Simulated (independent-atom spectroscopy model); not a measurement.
Calculated for a thin film: kinematic factor at the mean atomic weight, Rutherford cross section in the laboratory frame with L'Ecuyer screening, area = atoms × cross section. Energy loss, isotope splitting and nuclear resonances are left out, resolution is ideal, and atoms about as light as the ion give no peak. Conditions: 2.3 MeV ⁴He ions, scattering angle 160°.

Q: Which composition gives this spectrum?

| energy (keV) | relative intensity |
| --- | --- |
| 1003 | 7.4 |
| 1162 | 1.9 |
| 1288 | 2.7 |
| 2046 | 100.0 |

In this model the signal per atom, relative to the largest, is 0.0248 for the peak at 1003, 0.0381 for the peak at 1162, 0.0541 for the peak at 1288, 1.00 for the peak at 2046.

A. Cs₂NaAlF₆
B. Cs₂NaAl₂F₈
C. Cs₂Na₂AlF₅
D. Cs₂NaAl₃F₁₂

A: A. Assignments: 1003 F, 1162 Na, 1288 Al, 2046 Cs. Intensity over signal per atom gives F 7.4/0.0248 ≈ 300, Na 1.9/0.0381 ≈ 50, Al 2.7/0.0541 ≈ 50, Cs 100.0/1.00 ≈ 100, in the ratio 6 : 1 : 1 : 2.
